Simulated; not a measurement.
One stationary structure of VSi2. All values below come from r2SCAN (plane waves to 500 eV, PAW, scalar-relativistic).

```
CELL_PARAMETERS angstrom
      4.53056     0.00000     0.00000
     -2.26528     3.92358     0.00000
      0.00000     0.00000     6.32466
ATOMIC_POSITIONS crystal
  V  0.50000 0.00000 0.00000
  V  0.50000 0.50000 0.33333
  V  0.00000 0.50000 0.66667
  Si 0.16264 0.32529 0.00000
  Si 0.83736 0.16264 0.33333
  Si 0.67471 0.83736 0.66667
  Si 0.83736 0.67471 0.00000
  Si 0.16264 0.83736 0.33333
  Si 0.32529 0.16264 0.66667
```

Task: Determine the symmetry and give the standard cell with its independent sites.

Result: Space group P6₂22 (No. 180); a = b = 4.5306 Å, c = 6.3247 Å, α = β = 90.00°, γ = 120.00°

```tsv
atom	site	symmetry	x	y	z
V	3c	222	0.5000	0.0000	0.0000
Si	6i	..2	0.1626	0.3253	0.0000
```

This is the AFLOW prototype AB2_hP9_180_d_j (C40, as in CrSi2).

Task: Give the shortest distances between elements (the closest pairs, up to four, under 3.6 Å).

Result: Si–Si 2.46 Å; Si–V 2.49 Å; V–V 3.09 Å.

```yaml
volume_per_atom: 12.49 Å³
band_gap: zero (metallic)
Density of states at the Fermi level: about 0.58 states/eV/atom (0.05 eV Fermi–Dirac broadening, 12×12×8 k-mesh)
magnetic_moment: net 0.03 μB/atom, ferromagnetic
```

Spin state reached: ferromagnetic (net 0.03 μB/atom), from parallel starting moments; other spin orders were not run from this start.

The run could not lose the symmetry of its start.

The first start was generated by placing the elements on the sites of a structure type. Materials Project lists a structure of VSi2 in the same space group, P6₂22 (No. 180); the sites were not compared with it, nor with measured phases.
